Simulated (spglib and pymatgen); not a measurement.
**SrIF in P4/nmm**

Space group P4/nmm, origin choice 1 (No. 129); a = b = 4.2761 Å, c = 8.9788 Å, α = β = γ = 90.00°

| atom | site | symmetry | x | y | z |
|---|---|---|---|---|---|
| Sr | 2c | 4mm | 0.5000 | 0.0000 | 0.1478 |
| I | 2c | 4mm | 0.0000 | 0.5000 | 0.3266 |
| F | 2a | -4m2 | 0.0000 | 0.0000 | 0.0000 |

All I atoms are moved by 0.15 Å along [110], the rest is kept.

**Question.** Give the symmetry of the changed crystal and its independent sites.

**Answer.** Orthorhombic, point group mm2 (order 4, from 16), Pearson symbol oS12. (No energy is implied.) Sites in one of the equivalent settings:

Space group Aem2 (No. 39); a = 8.979 Å, b = c = 6.047 Å, α = β = γ = 90.00°

| atom | site | symmetry | x | y | z |
|---|---|---|---|---|---|
| Sr | 4c | .m. | 0.1478 | 0.2500 | 0.2500 |
| I | 4c | .m. | 0.6734 | 0.2500 | 0.2748 |
| F | 4a | ..2 | 0.0000 | 0.0000 | 0.0000 |

Structure: Materials Project mp-23046, relaxed with DFT. (spglib and pymatgen; tolerance 0.01 Å.)
